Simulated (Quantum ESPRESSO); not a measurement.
## KPO$_{3}$: field gradients at the nuclei

```xyz
20
Lattice="4.4453 0.0000 0.0000 0.0000 5.8167 0.0000 0.0000 0.0000 12.4259" Properties=species:S:1:pos:R:3 pbc="T T T"
K      1.0315     4.3626     7.3626
K      3.4138     1.4542     5.0633
K      1.1912     1.4542     1.1496
K      3.2541     4.3626    11.2762
P      3.0251     1.4542     8.3559
P      1.4202     4.3626     4.0700
P      3.6428     4.3626     2.1430
P      0.8025     1.4542    10.2829
O      1.4837     1.4542     8.8239
O      2.9615     4.3626     3.6020
O      0.7389     4.3626     2.6109
O      3.7064     1.4542     9.8149
O      1.1563     3.0813     4.7703
O      3.2889     2.7354     7.6556
O      1.0663     2.7354    10.9832
O      3.3790     3.0813     1.4426
O      3.3790     5.6438     1.4426
O      1.0663     0.1729    10.9832
O      3.2889     0.1729     7.6556
O      1.1563     5.6438     4.7703
```
The geometry is a computed Materials Project entry, not a measured one. It is KPO3 in Pnma; whether this form has been observed was not checked. Stability against distortions was not tested. Forces on the atoms reach 0.94 eV/Å at this level.

Convention: |Vzz| is the largest principal value, η_Q = (Vxx − Vyy)/Vzz, |C_Q| = |eQVzz/h|. Cores are frozen. Against all-electron runs on small test molecules, this scheme's |Vzz| missed by +10 % on K, −2 to +6 % on O. P had no test against all-electron runs.

Quadrupole moments taken as inputs (sizes, barn, from the tables of PySCF and pymatgen): ³⁹K 0.0585, ¹⁷O 0.0256.

What do the calculations give at each independent site (field gradients by the PAW reconstruction of the field gradient on a scalar-relativistic PBE ground state (a modified build of Quantum ESPRESSO, JTH datasets), 22.5 Ha, k-mesh 5×4×2 through Γ)?


```
site                                  site symmetry  Vzz (a.u.)   η_Q  ∣C_Q∣ (MHz)
------------------------------------  -------------  ----------  ----  -----------
K (atoms 1, 2, 3, 4)                              m       0.225  0.86   3.09 (³⁹K)
P (atoms 5, 6, 7, 8)                              m      -0.895  0.57            –
O1 (atoms 9, 10, 11, 12)                          m       1.314  0.51   7.90 (¹⁷O)
O2 (atoms 13, 14, 15, 16, 17, 18, …)              1       0.746  0.19   4.48 (¹⁷O)
```
